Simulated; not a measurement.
Relaxed Mg2Si (antifluorite type, space group Fm-3m):

```yaml
crystal:
  lattice:
    - [0.00000, 3.18242, 3.18242]
    - [3.18242, 0.00000, 3.18242]
    - [3.18242, 3.18242, 0.00000]
  atoms:
    - { symbol: Si, position: [0.00000, 0.00000, 0.00000] }
    - { symbol: Mg, position: [0.25000, 0.25000, 0.25000] }
    - { symbol: Mg, position: [0.75000, 0.75000, 0.75000] }
```

In this cell atom 1 (Si, nearest neighbour Mg at 2.756 Å; its periodic images, 4.5 Å or more away, move with it) is moved by s along Cartesian [110], unit vector (0.707, 0.707, 0.000); all other atoms and the cell stay fixed.

All values below come from PBE (plane waves to 420 eV, PAW, scalar-relativistic). k mesh 7×7×7 (Γ-centred), Fermi-Dirac smearing 0.05 eV. The energy includes the smearing's −TS. Mg2Si was relaxed with its symmetry unable to fall. ΔE is measured from the undisplaced structure.

Successive frames, forces in eV/Å:

| frame | ΔE (meV/cell) | F on Si1 | F on Mg2 | F on Mg3 |
|---|---|---|---|---|
| s = 0.550 Å | 873 | (-2.578, -2.578, 0.000) | (1.289, 1.289, 1.338) | (1.289, 1.289, -1.338) |
| s = 0.440 Å | 528 | (-1.876, -1.876, 0.000) | (0.938, 0.938, 0.824) | (0.938, 0.938, -0.824) |
| s = 0.330 Å | 283 | (-1.291, -1.291, 0.000) | (0.646, 0.646, 0.449) | (0.646, 0.646, -0.449) |
| s = 0.220 Å | 121 | (-0.803, -0.803, 0.000) | (0.402, 0.402, 0.195) | (0.402, 0.402, -0.195) |

Question: What are the energy and the forces in the next frame, s = 0.110 Å?

Answer: ΔE (meV/cell) = 30.

| atom | Fx | Fy | Fz |
|---|---|---|---|
| Si1 | -0.384 | -0.384 | 0.000 |
| Mg2 | 0.192 | 0.192 | 0.048 |
| Mg3 | 0.192 | 0.192 | -0.048 |

(A displaced cell: forces are minus the slopes of the energy, force constants its curvatures, and phonons follow from these.)
